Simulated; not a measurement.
**Two runs on Cd3Pd**

Structure from Materials Project entry mp-1183621 (possibly hypothetical). The listed cell was then made from it by scaling, straining or moving an atom.

First run: DFT, LDA, PAW with the program's default frozen-core files, scalar-relativistic.

Command: `dft run input.yaml --threads 1 --pin off --max-ram 3072MiB --backend cpu --events-out ev --progress --plain --runs-dir out` The run took 50 s on 1 thread of AMD EPYC (Zen 3), with other jobs on the host, peak memory 0.47 GiB.

```yaml
crystal:
  lattice:
    - [4.3178387378, 0.0, 0.0]
    - [0.0, 4.3178387378, 0.0]
    - [0.0, 0.0, 4.3178387378]
  atoms:
    - { symbol: Cd, position: [0.0, 0.5, 0.5] }
    - { symbol: Cd, position: [0.5, 0.0, 0.5] }
    - { symbol: Cd, position: [0.5, 0.5, 0.0] }
    - { symbol: Pd, position: [0.0, 0.0, 0.0] }
kpoints:
  mp_grid: { grid: [8, 8, 8] }
scf:
  occupations: { method: fermi_dirac, width: 0.05 }
hamiltonian:
  xc: lda
  pseudopotentials: { kind: paw }
output:
  forces: true
  stress: true
  efg: { contact_densities: true }
relax:
  f_tol: 0.005
  max_steps: 80
  cell: {}
```

Result: converged; relaxed volume 17.297 Å³/atom; 31 SCF iterations in all.

Spin polarisation is left out, and whether a magnetic state lies lower isn't shown here.

The input is then changed:

```diff
@@ -10,5 +10,5 @@
     - { symbol: Pd, position: [0.0, 0.0, 0.0] }
 kpoints:
-  mp_grid: { grid: [8, 8, 8] }
+  mp_grid: { grid: [3, 3, 3] }
 scf:
   occupations: { method: fermi_dirac, width: 0.05 }
@@ -16,4 +16,5 @@
   xc: lda
   pseudopotentials: { kind: paw }
+  dispersion: d3bj
 output:
   forces: true
@@ -24,3 +25,5 @@
   max_steps: 80
   cell: {}
+basis:
+  ecutwfc: "400 eV"
```

(1) What does the second run give?

Answers

(1) It converged; relaxed volume 16.610 Å³/atom; 34 SCF iterations in all.
